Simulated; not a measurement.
### Question
A sheet of SrTi₂O₅ (perovskite (001) sheet AB2X5, P4/mmm in the vacuum cell, 8 atoms) is relaxed with plane-wave PAW r²SCAN+D4. What in-plane lattice and thickness result?

### Answer
a = 3.820 Å; 3.92 Å between the outermost nuclei.

Band gap: 1.55 eV (indirect). Valence-band maximum: at M. Ionisation potential (Kohn–Sham): 5.17 eV. Electron affinity (Kohn–Sham): 3.62 eV. Electron effective mass with spin–orbit coupling, in the valley at Γ: 1.0 mₑ. Hole effective mass with spin–orbit coupling, in the valley at M: 0.92 mₑ. Gap with spin–orbit coupling: 1.54 eV. HSE06 ionisation potential: 5.86 eV. Bader charges: Ti +2.31, O -1.27 to -1.24, Sr +1.61 e.

The layer was typed in or built on a layer type; whether it exists free-standing was not checked. The r²SCAN+D4 relaxation kept the symmetry of its start; its stability against distortions is not shown here. No spin polarisation was allowed. Spin–orbit coupling is left out wherever it is not named.

Potentials: the later of the program's two PAW sets.
